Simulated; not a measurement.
Si:
```xyz
12
Lattice="1.9120 -5.3482 0.0000 1.9120 5.3482 0.0000 0.0000 0.0000 12.6523" Properties=species:S:1:pos:R:3 pbc="T T T"
Si     1.9120    -2.7492     5.6316
Si     1.9120     2.7492     7.0207
Si     1.9120     2.7492    11.9578
Si     1.9120    -2.7492     0.6946
Si     1.9120     0.7623     8.3151
Si     1.9120    -0.7623     4.3372
Si     1.9120    -0.7623     1.9890
Si     1.9120     0.7623    10.6634
Si     1.9120    -5.0400     5.1794
Si     1.9120     5.0400     7.4729
Si     1.9120     5.0400    11.5056
Si     1.9120    -5.0400     1.1467
```

Relaxed with PBEsol. Special points in fractions of this cell's reciprocal vectors: Γ (0.000, 0.000, 0.000); Y (-0.500, 0.500, 0.000); C0 (-0.282, 0.718, 0.000); Σ0 (0.282, 0.282, 0.000); Z (0.000, 0.000, 0.500); A0 (0.282, 0.282, 0.500); E0 (-0.282, 0.718, 0.500); T (-0.500, 0.500, 0.500); S (0.000, 0.500, 0.000); R (0.000, 0.500, 0.500).

### Question
List the band energies nearest the valence-band maximum at these points for DFT-PBEsol with PAW potentials.

### Answer
In eV from the valence-band maximum; about four levels below and three above (degenerate sets whole), none deeper than 8.9 eV; points with the same levels are listed once.

```tsv
k	below	above
Γ	-1.30 -0.99 -0.54 -0.46	0.59 1.17 1.24
Y	-1.08 -0.77 -0.42 0.00	0.49 0.61 1.48
C0	-2.10 -1.73 -1.54 -1.23	0.77 0.91 1.47
Z	-1.09 -1.09 -0.90 -0.90	0.99 0.99 1.38 1.38
A0	-2.03 -2.03 -1.41 -1.41	0.74 0.74 1.83 1.83
T	-1.12 -1.12 -0.12 -0.12	0.43 0.43 1.65 1.65
S	-2.19 -2.05 -2.03 -1.25	1.16 1.26 1.35
R	-2.01 -2.01 -1.67 -1.67	1.34 1.34 1.82 1.82
```

Space group Cmcm. The first step of the workflow began from a Materials Project structure, measured or hypothetical; the Crystallography Open Database copy checked does not list it. It is not the phase usual at ambient conditions (space group No. 227). Symmetry was held in the PBEsol relaxation; its stability against distortions is not shown here.

Potentials: the later of the program's two PAW sets.
